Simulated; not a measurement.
W:
```yaml
crystal:
  lattice:
    - [-1.57727, 1.57727, 1.57727]
    - [1.57727, -1.57727, 1.57727]
    - [1.57727, 1.57727, -1.57727]
  atoms:
    - { symbol: W, position: [0.00000, 0.00000, 0.00000] }
```

Relaxed with PBEsol. Special points in fractions of this cell's reciprocal vectors: Γ (0.000, 0.000, 0.000); H (0.500, -0.500, 0.500); N (0.000, 0.000, 0.500); P (0.250, 0.250, 0.250).

Problem. List the band energies nearest the Fermi level at these points for DFT-PBEsol with PAW potentials.

Solution. In eV from the Fermi level; about four levels below and three above (degenerate sets whole), none deeper than 8.9 eV; … stands for higher levels left out; points with the same levels are listed once.

| k | below | above |
|---|---|---|
| Γ | -1.25 -1.25 -1.25 | 2.26 2.26 … |
| H | -5.93 -5.93 | 5.26 5.26 5.26 |
| N | -6.35 -3.62 | 0.75 2.16 3.16 |
| P | -2.98 -2.98 -2.98 | 3.33 3.33 6.67 |

Space group Im-3m (bcc (W type)). The cell was relaxed with PBEsol under the symmetry of its start. No spin polarisation was allowed. Spin–orbit coupling is left out wherever it is not named.

Potentials: the earlier of the program's two PAW sets. The files were generated under PBE; for other functionals the program regenerates the frozen cores, and for LDA and PBEsol the local potential too.
